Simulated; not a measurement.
C started on a P site in zincblende GaP, 64 atoms, charge 0

The calculation used DFT, PBEsol, PAW, plane waves.

Input file:

```yaml
crystal:
  lattice:
    - [10.876976, 0.000000, 0.000000]
    - [0.000000, 10.876976, 0.000000]
    - [0.000000, 0.000000, 10.876976]
  atoms:
    - { symbol: Ga, position: [0.002626, 0.997904, 0.001965] }
    - { symbol: Ga, position: [0.002058, 0.998250, 0.494622] }
    - { symbol: Ga, position: [0.002412, 0.499773, 0.999650] }
    - { symbol: Ga, position: [0.001067, 0.497409, 0.495128] }
    - { symbol: Ga, position: [0.498482, 0.000910, 0.999995] }
    - { symbol: Ga, position: [0.498186, 0.001012, 0.499146] }
    - { symbol: Ga, position: [0.498988, 0.500239, 0.999172] }
    - { symbol: Ga, position: [0.501047, 0.498923, 0.498266], spin: 0.2 }
    - { symbol: Ga, position: [0.248590, 0.249693, 0.001227] }
    - { symbol: Ga, position: [0.253025, 0.250705, 0.499677] }
    - { symbol: Ga, position: [0.255276, 0.749183, 0.001095] }
    - { symbol: Ga, position: [0.249889, 0.747824, 0.499206] }
    - { symbol: Ga, position: [0.750474, 0.249905, 0.997195] }
    - { symbol: Ga, position: [0.751824, 0.250546, 0.503517] }
    - { symbol: Ga, position: [0.750019, 0.753488, 0.001244] }
    - { symbol: Ga, position: [0.753251, 0.750588, 0.503023], spin: 0.2 }
    - { symbol: Ga, position: [0.250278, 0.999952, 0.248912] }
    - { symbol: Ga, position: [0.251969, 0.001875, 0.750316] }
    - { symbol: Ga, position: [0.248406, 0.500060, 0.248677] }
    - { symbol: Ga, position: [0.247748, 0.498697, 0.748994] }
    - { symbol: Ga, position: [0.749106, 0.001062, 0.247651] }
    - { symbol: Ga, position: [0.754088, 0.000082, 0.747801] }
    - { symbol: Ga, position: [0.746283, 0.497504, 0.251919] }
    - { symbol: Ga, position: [0.752652, 0.500885, 0.746131], spin: 0.2 }
    - { symbol: Ga, position: [0.002757, 0.246666, 0.251146] }
    - { symbol: Ga, position: [0.003869, 0.248550, 0.748904] }
    - { symbol: Ga, position: [0.999790, 0.751884, 0.247640] }
    - { symbol: Ga, position: [0.002162, 0.749359, 0.748966] }
    - { symbol: Ga, position: [0.501833, 0.248397, 0.251606] }
    - { symbol: Ga, position: [0.498921, 0.251954, 0.750018] }
    - { symbol: Ga, position: [0.500953, 0.746048, 0.250182] }
    - { symbol: Ga, position: [0.498935, 0.747202, 0.752487], spin: 0.2 }
    - { symbol: P, position: [0.125568, 0.126243, 0.125998] }
    - { symbol: P, position: [0.125840, 0.130800, 0.622936] }
    - { symbol: P, position: [0.126353, 0.625697, 0.123792] }
    - { symbol: P, position: [0.125124, 0.626361, 0.624327] }
    - { symbol: P, position: [0.629197, 0.126745, 0.127496] }
    - { symbol: P, position: [0.624194, 0.124315, 0.628571] }
    - { symbol: P, position: [0.625385, 0.625712, 0.125073] }
    - { symbol: P, position: [0.377582, 0.374702, 0.127875] }
    - { symbol: P, position: [0.376642, 0.378024, 0.626487] }
    - { symbol: P, position: [0.373137, 0.876254, 0.124272] }
    - { symbol: P, position: [0.375741, 0.875648, 0.621200] }
    - { symbol: P, position: [0.874403, 0.375788, 0.122103] }
    - { symbol: P, position: [0.873302, 0.375148, 0.625498] }
    - { symbol: P, position: [0.876084, 0.872794, 0.123449] }
    - { symbol: P, position: [0.873153, 0.875366, 0.625321] }
    - { symbol: P, position: [0.372144, 0.122284, 0.373116] }
    - { symbol: P, position: [0.373597, 0.123914, 0.872445] }
    - { symbol: P, position: [0.374904, 0.622704, 0.376122] }
    - { symbol: P, position: [0.376337, 0.624940, 0.871764] }
    - { symbol: P, position: [0.876380, 0.123435, 0.379110] }
    - { symbol: P, position: [0.873792, 0.126414, 0.876253] }
    - { symbol: P, position: [0.873143, 0.627175, 0.372879] }
    - { symbol: P, position: [0.877114, 0.624205, 0.876759] }
    - { symbol: P, position: [0.123911, 0.375719, 0.376647] }
    - { symbol: P, position: [0.126055, 0.372688, 0.874823] }
    - { symbol: P, position: [0.123209, 0.874903, 0.372661] }
    - { symbol: P, position: [0.124104, 0.873759, 0.876039] }
    - { symbol: P, position: [0.622857, 0.376388, 0.374727] }
    - { symbol: P, position: [0.623680, 0.374750, 0.876679] }
    - { symbol: P, position: [0.623054, 0.878974, 0.376544] }
    - { symbol: P, position: [0.627003, 0.878400, 0.870879] }
    - { symbol: C, position: [0.623981, 0.624946, 0.622279], spin: 0.2 }
  symmetry: { detect: false }
kpoints:
  mp_grid: { grid: [1, 1, 1], shift: [0.25, 0.25, 0.25] }
hamiltonian:
  xc: pbesol
magnetization:
  spin_polarized: true
scf:
  occupations: { method: fermi_dirac, width: 0.01 }
relax:
  f_tol: 0.03
  max_steps: 80
  escape_saddle: false
  adjacent_minimum: "off"
output:
  forces: true
  eigenvalues: true
  populations: true
```

Command:

```sh
dft run in.yaml --threads 4 --pin off --max-ram 42750MiB --runs-dir r --events-out ev --progress --plain --backend cuda --devices 0, --max-vram 37GiB
```

The program printed, less machine lines and repeats, with […] for rows cut from tables:

```
Pseudopotentials: kind: paw
Functional definition: PBEsol
  exchange = pbesol_x
  correlation = pbesol_c
Crystal: 64 atoms, lattice volume = 1286.840 Å³
Basis set: ecut = 420 eV, 25269 PW (Γ), exchange–correlation on 150×150×150 points (8 copies of the dense FFT grid, shifted against one another)
Bands: 352, of which v1, the nominal top of the filled ones, is band 288 counted from 1 (287 counted from 0)
Symmetry: 1 space group operations
k-points: 1
Non-local potential: Ga, projectors of the file, l = 0: 2, l = 1: 2, l = 2: 3, l = 3: 1
Non-local potential: P, projectors of the file, l = 0: 2, l = 1: 2, l = 2: 2
[…]
Initial density: superposition of atomic densities (chi_scale 0.1, normalization cell, long waves kept (reshape's long-wave potential 0.15 eV rms))
Starting moments: Σ|m| = 1 μB on 5 of 64 sites
Initial wavefunctions: pseudopotential atomic-orbital guess
Functional: x = pbesol(κ = 0.804, μ = 0.12345679012345678), c = pbesol(β = 0.046)
SCF iter   1: F=—  HF=-142999.177058 eV  |F-HF|=—  |Δ(HF+E_count)|=         —  Δρ=2.28e-2 (↑2.28e-2 ↓2.26e-2)  dr2=2.79e1  dr2_m=3.47e-1  M=0.998 μB ∫|m|=1.009 μB  β_m=0.30  ethr=3.10e-3  ⟨swp⟩=7.0  Hψ=2824  notcnv=0
[…]
spin=Collinear: Resta preconditioning applied to the charge; magnetization (m = ρ↑ − ρ↓) channel mixes plain (no charge-response kernel on spin).
SCF iter   2: F=—  HF=-142994.331779 eV  |F-HF|=—  |Δ(HF+E_count)|=    4.85e0  Δρ=1.65e-2 (↑1.64e-2 ↓1.65e-2)  dr2=1.28e1  dr2_m=1.72e-1  M=1.000 μB ∫|m|=1.023 μB  β_m=0.30  ethr=3.10e-3  ⟨swp⟩=2.0  Hψ=818  notcnv=0  defer=120
[…]
Mixer restart at iter 8: flushing history
spin-set hold released at iteration 8 (site moments contracting): the magnetisation degrees of freedom join the quasi-Newton model from the next iteration; the mixer history was flushed
[…]
SCF 1 converged in 14 iterations: F = -142991.160594 eV  dr2 = 8.95e-8
[…]
relax step   1: F+E_penalty+E_count = -142991.16059449 eV  Δ(F+E_penalty+E_count) = +0.000e0 eV  max|allowed force component| = 1.715e0 eV/Å  Δτ_max = 0.0000 Å  (14 SCF iters, dr2 threshold 2.25e-5 eV, accepted)
Initial density: handed on by an earlier stage of this run
Starting moments: Σ|m| = 1 μB on 5 of 64 sites; this step starts from the density that it was given
Initial wavefunctions: those handed on with the density
[…]
spin=Collinear: Resta preconditioning applied to the charge; magnetization (m = ρ↑ − ρ↓) channel mixes plain (no charge-response kernel on spin).
[…]
relax step   2: F+E_penalty+E_count = -142992.94596161 eV  Δ(F+E_penalty+E_count) = -1.785e0 eV  max|allowed force component| = 1.061e0 eV/Å  Δτ_max = 0.1983 Å  (8 SCF iters, dr2 threshold 1.00e-4 eV, accepted)
[…]
spin=Collinear: Resta preconditioning applied to the charge; magnetization (m = ρ↑ − ρ↓) channel mixes plain (no charge-response kernel on spin).
relax step   3: F+E_penalty+E_count = -142993.48825134 eV  Δ(F+E_penalty+E_count) = -5.423e-1 eV  max|allowed force component| = 2.703e-1 eV/Å  Δτ_max = 0.1154 Å  (8 SCF iters, dr2 threshold 7.04e-5 eV, accepted)
[…]
spin=Collinear: Kerker preconditioning applied to the charge; magnetization (m = ρ↑ − ρ↓) channel mixes plain (no charge-response kernel on spin).
relax step   4: F+E_penalty+E_count = -142993.53043260 eV  Δ(F+E_penalty+E_count) = -4.218e-2 eV  max|allowed force component| = 5.464e-2 eV/Å  Δτ_max = 0.0452 Å  (7 SCF iters, dr2 threshold 4.74e-6 eV, accepted)
[…]
spin=Collinear: Kerker preconditioning applied to the charge; magnetization (m = ρ↑ − ρ↓) channel mixes plain (no charge-response kernel on spin).
[…]
SCF 5 converged in 9 iterations: F = -142993.529872 eV  dr2 = 1.62e-8
  greatest PAW one-centre occupation: 0.995 electrons in one spin orbital (limit 2), on the Ga atom at site 7 (counted from 0), in its partial waves of l = 2
relax step   5: F+E_penalty+E_count = -142993.52987188 eV  Δ(F+E_penalty+E_count) = +5.607e-4 eV  max|allowed force component| = 4.699e-2 eV/Å  Δτ_max = 0.0112 Å  (9 SCF iters, rejected (line search))
[…]
preconditioner: auto → Kerker (q_TF=auto, 2.386 Å⁻¹)  [metal: Δε(μ)=0.018 eV  Ē_g=13.826 eV  σ=0.010 eV  W_gap=0.40  n_scr=304 (ndim 8)  ℏωp=24.8 eV  f_vac=0.004  D(μ)=54.47/eV (n_scr^D=460)]
spin=Collinear: Kerker preconditioning applied to the charge; magnetization (m = ρ↑ − ρ↓) channel mixes plain (no charge-response kernel on spin).
[…]
SCF iter   7: F=—  HF=-142993.531674 eV  |F-HF|=—  |Δ(HF+E_count)|=   1.64e-7  Δρ=1.14e-6 (↑1.12e-6 ↓1.14e-6)  dr2=2.53e-7  dr2_m=4.39e-10  M=0.707 μB ∫|m|=0.737 μB  β_m=0.91  ethr=2.55e-10  ⟨swp⟩=3.0  Hψ=1291  notcnv=0  defer=120
SCF iter   8: F=-142993.531674 eV  HF=-142993.531674 eV  |F-HF|=2.57e-8  |Δ(HF+E_count)|=   1.57e-8  Δρ=5.22e-7 (↑5.22e-7 ↓5.19e-7)  dr2=4.46e-8  dr2_m=9.98e-11  M=0.707 μB ∫|m|=0.737 μB  ethr=1.74e-11  ⟨swp⟩=11.0  Hψ=2893  notcnv=0
SCF 6 converged in 8 iterations: F = -142993.531674 eV  dr2 = 4.46e-8
relax step   6: F+E_penalty+E_count = -142993.53167407 eV  Δ(F+E_penalty+E_count) = -1.241e-3 eV  max|allowed force component| = 6.077e-3 eV/Å  Δτ_max = 0.0050 Å  (8 SCF iters, accepted)
SCF converged after 8 iterations
Magnetization: 0.7072 μB (287.8536 up, 287.1464 down)
Absolute magnetization: 0.7383 μB (∫|ρ↑−ρ↓|, with the PAW one-centre terms)
Spin contamination: 0.0001 ħ² per cell (⟨S²⟩ above its minimum at these occupations)
Per-site moments (μB) at R_I (Å): [(0.0015379906274969365, 0.9703087889339544), (0.0015265661461420995, 0.9732555382667409), (0.001438488925258382, 0.9731841663574691), (0.0016917736883831852, 0.9715906995722975), (0.001596531447622498, 0.9742101647182904), (0.0017679945908030486, 0.9707847943601132), (0.0017178547417419743, 0.9706052471617621), (0.00083674013610792, 0.8355159123781946), (0.001369
Free energy (F): -142993.531674 eV
Harris-Foulkes:  -142993.531674 eV  (|F-HF|=2.57e-8)
Internal energy: -142993.514517 eV  (E = F + TS)
E sigma→0 (E₀):  -142993.523095 eV
Entropy (-TS):   -0.017157 eV (-0.268 meV/atom)
Fermi energy:    6.798200 eV
--- Per-component energies (eV) ---
  E_band       = -1935.755538
  E_kinetic    = 5961.069322
  E_local      = -70595.072441  (includes V_loc(G=0)·N_el)
  E_nonlocal   = 14714.794035
  E_hartree    = 32593.875267
  E_xc         = -4130.072662
  E_vxc        = -3799.088645  (∫ρ·V_xc dr)
  E_paw        = -79658.686277  (= ΣΔE_a)
  E_vpaw       = -13405.201462  (= ΣTr[D̂ρ^β])
  E_aug_tail   = -0.003363  (compensation charges beyond the density's cutoff)
  E_ewald      = -41908.483766
  E_core_change = 29.065369  (= ΣΔE_core)
  E_smearing   = -0.017157  (= −TS)
  E_closure    = 0.000000  (closes the sum)
  Σ components = -142993.531674   (vs F -142993.531674, Δ=0.00e0)
--- Forces (eV/Å), atoms counted from 1 ---
  atom   1  Ga    -0.00128768     0.00199296     0.00020088
  atom   2  Ga    -0.00012399     0.00208139    -0.00043697
  atom   3  Ga    -0.00147493     0.00161921     0.00019984
  atom   4  Ga    -0.00122984     0.00052003    -0.00037178
  atom   5  Ga    -0.00219875     0.00246074     0.00156408
  atom   6  Ga    -0.00125568     0.00166894     0.00069131
  atom   7  Ga    -0.00240651     0.00121348     0.00084282
  atom   8  Ga    -0.00340806    -0.00010897    -0.00160178
  atom   9  Ga    -0.00292638     0.00065617     0.00029307
  atom  10  Ga    -0.00237666     0.00007467    -0.00041924
  atom  11  Ga    -0.00329197     0.00185978     0.00189846
  atom  12  Ga    -0.00145047     0.00130373     0.00048797
  atom  13  Ga    -0.00124323     0.00059581     0.00020564
  atom  14  Ga    -0.00053498     0.00142084    -0.00068073
  atom  15  Ga    -0.00105285     0.00183072    -0.00005000
  atom  16  Ga    -0.00279992     0.00094960     0.00011400
  atom  17  Ga    -0.00153043     0.00126402     0.00008659
  atom  18  Ga    -0.00246242     0.00263866     0.00082192
  atom  19  Ga    -0.00249992     0.00047303    -0.00057571
  atom  20  Ga    -0.00215787     0.00172624     0.00028589
  atom  21  Ga    -0.00044411     0.00269449    -0.00159480
  atom  22  Ga    -0.00156895     0.00215197    -0.00079814
  atom  23  Ga    -0.00192844     0.00150546    -0.00076683
  atom  24  Ga    -0.00468995     0.00331624    -0.00320746
  atom  25  Ga    -0.00065989     0.00026882    -0.00126988
  atom  26  Ga    -0.00050360     0.00070737    -0.00054792
  atom  27  Ga     0.00021191     0.00183398    -0.00149880
  atom  28  Ga    -0.00179481     0.00213059     0.00055916
  atom  29  Ga    -0.00218835     0.00014291    -0.00100867
[…]
  atom  37  P      0.00168380    -0.00146523     0.00028886
  atom  38  P      0.00161182    -0.00191039     0.00046641
  atom  39  P      0.00192229    -0.00193101     0.00068726
  atom  40  P      0.00185000    -0.00093416     0.00086461
  atom  41  P      0.00130602    -0.00187356     0.00105897
  atom  42  P      0.00091852    -0.00091328    -0.00081314
  atom  43  P      0.00148340    -0.00170653    -0.00143273
  atom  44  P      0.00231002    -0.00168165    -0.00019481
  atom  45  P      0.00215038    -0.00233655    -0.00046259
  atom  46  P      0.00168732    -0.00164462     0.00021929
  atom  47  P      0.00215837    -0.00059871     0.00109151
  atom  48  P      0.00098396    -0.00063399    -0.00040459
  atom  49  P      0.00101753    -0.00189295    -0.00039197
  atom  50  P      0.00160792    -0.00063480    -0.00056582
  atom  51  P      0.00222460    -0.00194042    -0.00104677
  atom  52  P      0.00196071    -0.00151284     0.00010216
  atom  53  P      0.00168768    -0.00149572     0.00095617
  atom  54  P      0.00146372    -0.00192809     0.00004273
  atom  55  P      0.00375398    -0.00134333     0.00217711
  atom  56  P      0.00126619    -0.00078514     0.00025830
  atom  57  P      0.00201913    -0.00270128     0.00055666
  atom  58  P      0.00069317    -0.00047297    -0.00087104
  atom  59  P      0.00136059    -0.00155513     0.00030031
  atom  60  P      0.00215166    -0.00106942    -0.00004012
  atom  61  P      0.00127116    -0.00211633     0.00020945
  atom  62  P      0.00036539    -0.00175267     0.00008754
  atom  63  P      0.00271580    -0.00070071     0.00036049
  atom  64  C      0.00607663    -0.00259485     0.00256958
  max |Σ_I F_I| component: 1.53e-5 eV/Å
--- Band table (eV) ---
  k-point 0 ↑: bands = ["-7.7268", "-7.7162", "-7.7161", "-7.7067", "-7.7063", "-7.7062", "-7.7018", "-7.6974", "-7.6968", "-7.6943", "-7.6931", "-7.6928", "-7.6822", "-7.6807", "-7.6800", "-7.6626", "-7.6475", "-7.6474", "-7.6473", "-7.6432", "-7.6431", "-7.6413", "-7.6380", "-7.6377", "-7.6353", "-7.6346", "-7.6323", "-7.6306", "-7.6216", "-7.6215", "-7.6139", "-7.6096", "-7.5988", "-7.5981", "- …
  k-point 0 ↓: bands = ["-7.7248", "-7.7142", "-7.7141", "-7.7047", "-7.7044", "-7.7042", "-7.6999", "-7.6955", "-7.6950", "-7.6924", "-7.6909", "-7.6908", "-7.6806", "-7.6786", "-7.6782", "-7.6608", "-7.6457", "-7.6456", "-7.6454", "-7.6413", "-7.6411", "-7.6394", "-7.6359", "-7.6358", "-7.6335", "-7.6329", "-7.6305", "-7.6287", "-7.6196", "-7.6196", "-7.6109", "-7.6078", "-7.5975", "-7.5972", "- …
--- Relaxed structure (6 steps of the walk, 5 accepted, 0 SCFs on fresh bases) ---
  F+E_penalty+E_count = -142993.53167407 eV   max|allowed force component| = 6.077e-3 eV/Å
  atoms:
    - { symbol: Ga, position: [0.00040938466438304814, 0.9998812431250677, -0.0003615044811482174] }
    - { symbol: Ga, position: [-0.0015132255328875884, 0.9978963315913718, 0.500686817233165] }
    - { symbol: Ga, position: [-0.001549731044900429, 0.5009608646903573, 0.9976554499560943] }
    - { symbol: Ga, position: [-0.0008258873867886124, 0.5000667149611333, 0.4998719318363021] }
    - { symbol: Ga, position: [0.5014385053856651, -0.0020721241805560678, 0.9977299479444057] }
    - { symbol: Ga, position: [0.5006927502158194, -0.0014682460907590306, 0.4998823084320758] }
    - { symbol: Ga, position: [0.5007012008484051, 0.5000678269896, 0.9983471392617529] }
    - { symbol: Ga, position: [0.5182420971401883, 0.5175804297842466, 0.5174112389558069] }
    - { symbol: Ga, position: [0.2508427027909658, 0.25035237904062446, -0.00010956326867006743] }
    - { symbol: Ga, position: [0.2530085358473265, 0.2523956469457093, 0.5011217992995074] }
    - { symbol: Ga, position: [0.2527610983327202, 0.7493186511696203, -0.002376371503064256] }
    - { symbol: Ga, position: [0.2520353092593911, 0.7502603307299613, 0.4999858725579299] }
    - { symbol: Ga, position: [0.7498211591681763, 0.2522056687012829, 0.9976301681172407] }
    - { symbol: Ga, position: [0.7509326998782128, 0.25146090354595985, 0.4999347155113007] }
    - { symbol: Ga, position: [0.7504799547380991, 0.7499887747033307, -0.0020942961575746064] }
    - { symbol: Ga, position: [0.7333374819428438, 0.7326314999077141, 0.5168105037737684] }
    - { symbol: Ga, position: [0.25085085187533773, 1.000101600947723, 0.2500979617273561] }
    - { symbol: Ga, position: [0.25272578984180044, -0.0021061937151657553, 0.7490953785542627] }
    - { symbol: Ga, position: [0.25300402205644396, 0.5013269752853792, 0.2521833414460861] }
    - { symbol: Ga, position: [0.25201885200961843, 0.5001075335307514, 0.7500621536446044] }
    - { symbol: Ga, position: [0.7498436711751761, -0.0021129106524731705, 0.25195617808059456] }
    - { symbol: Ga, position: [0.7505335030612124, -0.0019238283287608083, 0.7497968071396713] }
    - { symbol: Ga, position: [0.7509083237484624, 0.5000829593591413, 0.25123690579939906] }
    - { symbol: Ga, position: [0.733295648320832, 0.517095640110764, 0.7324613355552201] }
    - { symbol: Ga, position: [0.0006865243996528366, 0.2503367115968021, 0.25008130088879155] }
    - { symbol: Ga, position: [-0.0016269296156946654, 0.25222672615991104, 0.7490385311949616] }
    - { symbol: Ga, position: [0.9983732455500746, 0.7492909548192965, 0.2519974585960715] }
    - { symbol: Ga, position: [-0.0012996282868565643, 0.7499489478328332, 0.7496918640377211] }
    - { symbol: Ga, position: [0.5019158201775318, 0.2524097596366722, 0.25221092698355263] }
    - { symbol: Ga, position: [0.5007763997580147, 0.2514726854113806, 0.7501298439116927] }
    - { symbol: Ga, position: [0.5008142466411047, 0.7502832784862543, 0.25126795708326743] }
    - { symbol: Ga, position: [0.5175240027229684, 0.7326653411764558, 0.7325289621956704] }
    - { symbol: P, position: [0.12509616721942377, 0.12493148032775682, 0.12447593372432361] }
    - { symbol: P, position: [0.12503287664208615, 0.12492942183012269, 0.6245431076224581] }
    - { symbol: P, position: [0.12504079763616763, 0.6250003431827219, 0.12444569479645752] }
    - { symbol: P, position: [0.12506437911075116, 0.6249650457316119, 0.6244977354426332] }
    - { symbol: P, position: [0.6251567084574581, 0.12493651316123386, 0.12444298687562727] }
    - { symbol: P, position: [0.6250881562050042, 0.12497661191651886, 0.6244808960121754] }
    - { symbol: P, position: [0.6250978437658686, 0.6249555237470301, 0.12448605559612089] }
    - { symbol: P, position: [0.37557406158409, 0.37542285943387094, 0.12481808614738345] }
    - { symbol: P, position: [0.3797707038060718, 0.37964206326276395, 0.6235398621299765] }
    - { symbol: P, position: [0.3753605813487976, 0.8746327522987132, 0.12441166999588672] }
    - { symbol: P, position: [0.37952835717592215, 0.8706230531984681, 0.625881084985719] }
    - { symbol: P, position: [0.874833464986665, 0.37521752222071425, 0.12433052442438962] }
    - { symbol: P, position: [0.8707046947186617, 0.37950627712783347, 0.6257813773984028] }
    - { symbol: P, position: [0.8745136381756135, 0.8743995316996984, 0.12439918316678197] }
    - { symbol: P, position: [0.8703640009511127, 0.8702755360674488, 0.6224929302336676] }
    - { symbol: P, position: [0.37557802961094783, 0.12525717850108148, 0.37496361625090374] }
    - { symbol: P, position: [0.3753353079482389, 0.12486829965330355, 0.8742154364650239] }
    - { symbol: P, position: [0.37974593507096827, 0.6240104196618336, 0.37915004371038485] }
    - { symbol: P, position: [0.3795517890458316, 0.6262564260602415, 0.8701170179562275] }
    - { symbol: P, position: [0.8748356043998825, 0.12483509587132544, 0.3747255071125017] }
    - { symbol: P, position: [0.8745148677707747, 0.12489650209687811, 0.8739121972608446] }
    - { symbol: P, position: [0.8706971271207102, 0.6262259197450281, 0.37899765885074244] }
    - { symbol: P, position: [0.8703560844071284, 0.6230929291834224, 0.8697770410093064] }
    - { symbol: P, position: [0.12547330958409833, 0.37541681134855703, 0.3749506404285235] }
    - { symbol: P, position: [0.12493287736741171, 0.3752430577593647, 0.8741907968036976] }
    - { symbol: P, position: [0.12498520728130749, 0.8746238548781217, 0.3747690597812744] }
    - { symbol: P, position: [0.12498700664553516, 0.8743928982901915, 0.8739129094478617] }
    - { symbol: P, position: [0.6241583782243524, 0.3796488732473674, 0.3791776067305584] }
    - { symbol: P, position: [0.6264520384715397, 0.3794731575504203, 0.8701247662602086] }
    - { symbol: P, position: [0.6265080821971836, 0.8706239862755522, 0.3789494973239561] }
    - { symbol: P, position: [0.6230007528219881, 0.8702683325506556, 0.8697849855511606] }
    - { symbol: C, position: [0.6254367905651101, 0.6254426448485217, 0.6248930261970077] }
--- Löwdin populations: 64 sites ---
  site symbol       q [e]    m [muB]
     0     Ga     12.9768     0.0015
     1     Ga     12.9744     0.0011
[…]
    62      P      4.9779     0.0209
    63      C      4.6725     0.0215
  spilling = 0.002722 (of n_electrons = 575.000000)
```

Absolute energies hang on the potentials; compare differences alone.

One k point and one spin start were run, so the state needn't be the lowest, and an added charge can sit in a band of the host.

Run time: a run of the PBEsol relaxation behind this (64 atoms in its input) needed 10 s (wall time) on one NVIDIA H100 GPU, with 4 threads of AMD EPYC 7R13. The machine was shared with other jobs. The program was a development build.
